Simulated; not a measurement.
How much do the gradients of SnO2 with fluorine replacing O depend on the method?

Cell: a supercell of SnO2 (rutile type, P4_2/mnm) built from a refined structure from the COD, with the ions relaxed around the defect (PBE).

```
CELL_PARAMETERS angstrom
4.73800 4.73800 0.00000
-4.73800 4.73800 0.00000
0.00000 0.00000 9.55950
ATOMIC_POSITIONS crystal
Sn 0.97997 0.00000 0.00000
Sn 0.00640 0.00000 0.33395
Sn 0.00640 0.00000 0.66605
Sn 0.49898 0.50000 0.00000
Sn 0.49781 0.50000 0.33354
Sn 0.49781 0.50000 0.66646
Sn 0.51098 0.00000 0.17546
Sn 0.50279 0.00000 0.50000
Sn 0.51098 0.00000 0.82454
Sn 0.99991 0.50000 0.16649
Sn 0.99754 0.50000 0.50000
Sn 0.99991 0.50000 0.83351
F 0.29896 0.00000 0.00000
O 0.30908 0.00000 0.33315
O 0.30908 0.00000 0.66685
O 0.80349 0.50000 0.00000
O 0.80313 0.50000 0.33191
O 0.80313 0.50000 0.66809
O 0.49483 0.30239 0.16556
O 0.50033 0.30450 0.50000
O 0.49483 0.30239 0.83444
O 0.00152 0.80690 0.16455
O 0.00554 0.80475 0.50000
O 0.00152 0.80690 0.83545
O 0.68002 0.00000 0.00000
O 0.70268 0.00000 0.33703
O 0.70268 0.00000 0.66297
O 0.19435 0.50000 0.00000
O 0.19337 0.50000 0.33299
O 0.19337 0.50000 0.66701
O 0.49483 0.69761 0.16556
O 0.50033 0.69550 0.50000
O 0.49483 0.69761 0.83444
O 0.00152 0.19310 0.16455
O 0.00554 0.19525 0.50000
O 0.00152 0.19310 0.83545
```

Atoms are numbered from 1 in the order listed; like atoms form one site, named after its first atom.

First run. Computed with an electronic-structure code: DFT, PBE, plane waves and PAW, scalar-relativistic, collinear spin, 420 eV cutoff, Γ-centred 3×3×2 k-points, Fermi–Dirac smearing 0.01 eV. Start moments as typed (μB): 1 on each F, none on the rest.

```json
{"site": "Sn1", "atom": "1", "V_zz (10²¹ V/m²)": "10.36", "η": "0.97"}
{"site": "Sn7", "atom": "7", "V_zz (10²¹ V/m²)": "13.12", "η": "0.03"}
{"site": "Sn8", "atom": "8", "V_zz (10²¹ V/m²)": "6.28", "η": "0.03"}
{"site": "F", "atom": "13", "V_zz (10²¹ V/m²)": "-9.50", "η": "0.28"}
{"site": "O16", "atom": "16", "V_zz (10²¹ V/m²)": "-10.31", "η": "0.18"}
{"site": "O17", "atom": "17", "V_zz (10²¹ V/m²)": "-10.58", "η": "0.15"}
{"site": "O19", "atom": "19", "V_zz (10²¹ V/m²)": "-10.71", "η": "0.30"}
{"site": "O20", "atom": "20", "V_zz (10²¹ V/m²)": "-10.65", "η": "0.14"}
{"site": "O22", "atom": "22", "V_zz (10²¹ V/m²)": "-10.28", "η": "0.15"}
{"site": "O23", "atom": "23", "V_zz (10²¹ V/m²)": "-10.67", "η": "0.12"}
{"site": "O25", "atom": "25", "V_zz (10²¹ V/m²)": "-11.01", "η": "0.03"}
{"site": "O26", "atom": "26", "V_zz (10²¹ V/m²)": "-10.39", "η": "0.14"}
{"site": "O28", "atom": "28", "V_zz (10²¹ V/m²)": "-10.50", "η": "0.15"}
{"site": "O29", "atom": "29", "V_zz (10²¹ V/m²)": "-10.53", "η": "0.17"}
```

Second run. The same atoms and settings, except that the functional is r2SCAN and the cutoff is 500 eV.

Q: Given the first result, estimate the second.

A: 

```csv
site,atom,V_zz,η,change of V_zz
Sn1,1,10.52,0.94,+0.16
Sn7,7,13.18,0.04,+0.06
Sn8,8,6.14,0.06,-0.14
F,13,-9.23,0.26,+0.27
O16,16,-10.03,0.16,+0.28
O17,17,-10.30,0.13,+0.28
O19,19,-10.44,0.29,+0.27
O20,20,-10.39,0.12,+0.26
O22,22,-9.97,0.15,+0.31
O23,23,-10.40,0.10,+0.27
O25,25,-10.78,0.05,+0.23
O26,26,-10.11,0.12,+0.28
O28,28,-10.22,0.13,+0.28
O29,29,-10.26,0.16,+0.27
```

The largest change of V_zz is on O22, from -10.28 to -9.97. In per cent, |V_zz| changes by -2 to +2 on Sn, -3 on F, -3 to -2 on O (all sites that start above 2). The table leaves out 6 of the 20 sites, with |V_zz| up to 10.84; their tensors move by 0.25 at most along any direction. The statements above cover all sites. Isomer shifts (Sn against SnO₂, from the density at the nucleus and a line fitted to measured compounds for each functional; the lines scatter by about 0.1 mm/s, so smaller changes between functionals mean little): Sn1 0.27 → 0.29 mm/s; Sn7 0.28 → 0.30 mm/s; Sn8 0.14 → 0.15 mm/s, among others.

The defect repeats with the cell of 36 atoms, so it feels its images: sites between two images don't show the values beside a lone defect, and zeros or small values of η there can come from the images' arrangement. O and Sn carry a gradient in the pure host already, so the values there aren't the defect's effect alone. The relaxation keeps the site symmetry mm2 of the start, so the impurity can move only along its axis; a distortion that would localise the partly filled state isn't explored. The defect cell has no gap above 0.1 eV on its mesh, so the values can hang on the smearing and the k-mesh. Without spin–orbit coupling (the program notes it for Sn) the gradients can shift by some per cent, and by up to a factor of two, as the program warns. The start moments die out, and the run ends without spin.
For the first run: The cell keeps the host's lattice, where the PBE pressure is 15 GPa.
For the second run: The program didn't check the stability of this electronic state in full, so a lower one may lie near. With these PAW files V_zz is typically within 2 to 3 % of all-electron values, but misses above 10 % occur on Sn. The cell keeps the host's lattice, where the r2SCAN pressure is 7 GPa.

Time and hardware: of two timed runs behind this (inputs of 36 atoms), the shorter took 3.8 min of wall time and the longer 4 min, on 4 threads of Arm Neoverse V1. Launch command: `dft run input.yaml --threads 4 --pin off --max-ram 8192MiB --backend cpu --events-out ev --progress --plain --runs-dir out`. The machines were shared, so the times are rough. The program was a development build.
